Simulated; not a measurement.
GeF₄:
```yaml
crystal:
  lattice:
    - [-2.92209, 2.92209, 2.92209]
    - [2.92209, -2.92209, 2.92209]
    - [2.92209, 2.92209, -2.92209]
  atoms:
    - { symbol: Ge, position: [0.00000, 0.00000, 0.00000] }
    - { symbol: F, position: [0.00000, 0.66138, 0.00000] }
    - { symbol: F, position: [0.33862, 0.33862, 0.33862] }
    - { symbol: F, position: [0.66138, 0.00000, 0.00000] }
    - { symbol: F, position: [0.00000, 0.00000, 0.66138] }
```

Relaxed with PBE. Special points in fractions of this cell's reciprocal vectors: Γ (0.000, 0.000, 0.000); H (0.500, -0.500, 0.500); N (0.000, 0.000, 0.500); P (0.250, 0.250, 0.250).

### Question
List the band energies nearest the valence-band maximum at these points for plane-wave PAW PBE.

### Answer
In eV from the valence-band maximum; about four levels below and three above (degenerate sets whole), none deeper than 8.9 eV; points with the same levels are listed once.

| k | below | above |
|---|---|---|
| Γ | -0.41 -0.41 -0.41 -0.38 -0.38 -0.38 | 5.70 11.29 12.38 12.38 12.38 |
| H | -0.83 -0.83 -0.83 0.00 0.00 0.00 | 7.69 10.56 10.56 10.56 |
| N | -0.46 -0.27 -0.18 -0.09 | 6.87 10.15 11.44 |
| P | -0.63 -0.63 -0.63 -0.19 -0.19 -0.19 | 6.95 10.96 10.96 10.96 |

Space group I-43m. The first step of the workflow began from a Materials Project structure, measured or hypothetical; the Crystallography Open Database files this formula in space group No. 217, but the cells were not matched. Its standing as an ambient phase is unchecked. Symmetry was held in the PBE relaxation; its stability against distortions is not shown here. A crystal of weakly bound molecules computed without a dispersion correction: the cell and the soft elastic constants depend strongly on that. Scalar-relativistic: spin–orbit coupling is off unless named, which matters more the heavier the elements.

Potentials: the later of the program's two PAW sets.
